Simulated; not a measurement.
# KLiB₂H₈ — quadrupolar parameters

The cell is a structure deposited in the COD, ions relaxed with PBE at fixed cell.

```cif
data_KLiB2H8
_symmetry_space_group_name_H-M 'Pnma'
_symmetry_Int_Tables_number 62
_cell_length_a 7.9134
_cell_length_b 4.4907
_cell_length_c 13.8440
_cell_angle_alpha 90.000
_cell_angle_beta 90.000
_cell_angle_gamma 90.000
loop_
_atom_site_label
_atom_site_type_symbol
_atom_site_symmetry_multiplicity
_atom_site_Wyckoff_symbol
_atom_site_fract_x
_atom_site_fract_y
_atom_site_fract_z
K K 4 c 0.3322 0.2500 0.8733
Li Li 4 c 0.2017 0.2500 0.1420
B9 B 4 c 0.2433 0.2500 0.5514
B13 B 4 c 0.9422 0.2500 0.2402
H17 H 8 d 0.0054 0.4759 0.2060
H25 H 8 d 0.3295 0.4690 0.5307
H33 H 4 c 0.7911 0.2500 0.2202
H37 H 4 c 0.2094 0.2500 0.6379
H41 H 4 c 0.1123 0.2500 0.5037
H45 H 4 c 0.9614 0.2500 0.3282
```

One atom of each set is listed.

Level of theory: DFT, PBE, plane waves and PAW, scalar-relativistic, 420 eV cutoff, Γ-centred 4×6×2 k-points, Fermi–Dirac smearing 0.02 eV.

C_Q = eQV_zz/h, which is 24.18 MHz for Q = 1 b and V_zz = 10²¹ V/m²; η = (V_xx − V_yy)/V_zz.

K-41: I = 3/2, Q = 73.40 mb; 6Li: I = 1, Q = -0.8080 mb; B-11: I = 3/2, Q = 40.59 mb; ²H: I = 1, Q = 2.858 mb. Q values from Pyykkö, Mol. Phys. 116, 1328 (2018).

```csv
site,atoms,first shell,V_zz (10²¹ V/m²),η,C_Q (MHz)
K,4,15 H at 2.77–3.40 Å; also 4 B at 3.39–3.41 Å,0.23,0.51,0.409
Li,4,8 H at 2.01–2.35 Å,0.007,0.77,0.000
B9,4,4 H at 1.23 Å,0.15,0.37,0.149
B13,4,4 H at 1.23 Å,-0.17,0.53,-0.164
H17,8,1 B at 1.23 Å; also 1 Li at 2.06 Å,1.72,0.07,0.119
H25,8,1 B at 1.23 Å; also 1 Li at 2.01 Å,1.73,0.09,0.120
H33,4,1 B at 1.23 Å; also 1 Li at 2.03 Å,1.74,0.07,0.120
H37,4,1 B at 1.23 Å,1.75,0.04,0.121
H41,4,1 B at 1.23 Å,1.76,0.02,0.122
H45,4,1 B at 1.23 Å; also 1 Li at 2.10 Å,1.72,0.08,0.119
```

At H17, H25, H33, H37, H41 and H45 V_zz points along its bond to B (within 3°) in each case.

The lattice is static: at room temperature BH₄ may turn and average the couplings of its hydrogen. 

Cost: the run behind this (48 atoms in its input) took 6.9 min of wall time on one thread of Arm Neoverse V1. Launch command: `dft run input.yaml --threads 1 --pin off --max-ram 3072MiB --backend cpu --events-out ev --progress --plain --runs-dir out`. The host was shared, so the time is rough. The program was a development build.
